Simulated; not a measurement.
The elements of this relaxed trial crystal are hidden behind letters.

```
lattice vectors (Å)
  -1.6052    3.9930    4.8429
   1.6052   -3.9930    4.8429
   1.6052    3.9930   -4.8429
fractional positions
X 0.0000 0.0000 0.0000
Z 0.3344 0.6691 0.6653
Z 0.6663 0.0000 0.6663
Z 0.9962 0.3309 0.6653
Z 0.0038 0.6691 0.3347
Z 0.3337 0.0000 0.3337
Z 0.6656 0.3309 0.3347
Q 0.6665 0.6665 0.0000
Q 0.3335 0.3335 0.0000
```

Method: DFT PBE, scalar-relativistic, plane waves, PAW. Settings of the last relaxation (9-atom cell): 420 eV, 12×12×12 k points, Gaussian smearing of 0.10 eV, no spin polarisation.

| Property | Result |
| --- | --- |
| Space group | Immm (No. 71) |
| Conventional cell | a = 3.210 Å, b = 7.986 Å, c = 9.686 Å |
| Volume per atom | 13.80 Å³ |
| Density | 5.46 g/cm³ |
| Energy over the elements | −0.46 eV/atom |
| Gap on the 12×12×12 mesh of the 9-atom cell | 0 eV (a metal) |

Energies are uncorrected and count from the elements' standard states at the same level.

Question: X is a d-block element of period 4, Z is a p-block element of period 3 and Q is a d-block element of period 5. Which elements are they?

Answer: X = Ti, Z = Si, Q = Mo, so the formula is TiSi6Mo2. Density times volume gives a mean mass of 5.46 × 13.80/1.6605 = 45.4 u per atom, and this set has 45.4 u. Ti has 10 Si at 2.65–2.66 Å, 2 Ti at 3.21 Å and 2 Mo at 3.23 Å; Si on a site of symmetry m has 3 Mo at 2.62–2.67 Å, 5 Si at 2.62–2.66 Å, 2 Ti at 2.65 Å and 4 Si at 3.21–3.28 Å; Mo is surrounded by 10 Si at 2.62–2.67 Å, 3 Mo at 3.21–3.23 Å and 1 Ti at 3.23 Å; 1 more site not described. Other sets within the hints have nearly the same mass, so mass alone doesn't settle it; this one was computed.

A later test with randomly moved atoms came back to the same energy, though modes that don't fit the test's cell weren't probed.

Wall times with 9 atoms in the input, where recorded: PBE single point (2 runs), 1.7 to 7.5 s each; PBE cell relaxation, 23 s. They ran on 4 threads of AMD EPYC 9R45 (Zen 5). Launch command: `dft run input.yaml --threads 4 --pin off --max-ram 8192MiB --backend cpu --events-out ev --progress --plain --runs-dir out`. This isn't a like-for-like benchmark. The hosts were shared, so the times are rough. The program was a development build.
